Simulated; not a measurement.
In plane-wave PAW r²SCAN, CdTe in the rock salt structure (Fm-3m) relaxes to a = 6.085 Å. Cd has 6 nearest neighbours from 3.04 Å (octahedral); Te has 6 nearest neighbours from 3.04 Å (octahedral). Against the elements it lies at -0.40 eV/atom, with no fitted shifts.

Electronic character: metallic (no gap). Gap from r²SCAN with spin–orbit coupling: none (metallic).

The bulk modulus is 53.2 GPa. The relaxed-ion elastic constants in GPa are C11 = 91.5, C12 = 34.0, C44 = 20.7. The elastic constants imply a Debye temperature near 200 K. The highest mode at Γ lies at 70 cm⁻¹. Bader charges are Cd +0.69, Te -0.69 e.

This is a known high-pressure phase of the composition, computed here at zero pressure and temperature. The r²SCAN relaxation kept the symmetry of its start; of distortions, only those at the zone centre were tested. As this level gives no gap, shear constants depend on the k-mesh and smearing (Fermi–Dirac, 0.1 eV here). As this level gives no gap, phonon frequencies hold no LO–TO term and depend on the k-mesh and smearing (Fermi–Dirac, 0.1 eV here). The references are the lowest solids computed at this level, not always the standard phases. Scalar-relativistic: spin–orbit coupling is off unless named, which matters more the heavier the elements.

Potentials: the earlier of the program's two PAW sets. The files were generated under PBE; for other functionals the program regenerates the frozen cores, and for LDA and PBEsol the local potential too.
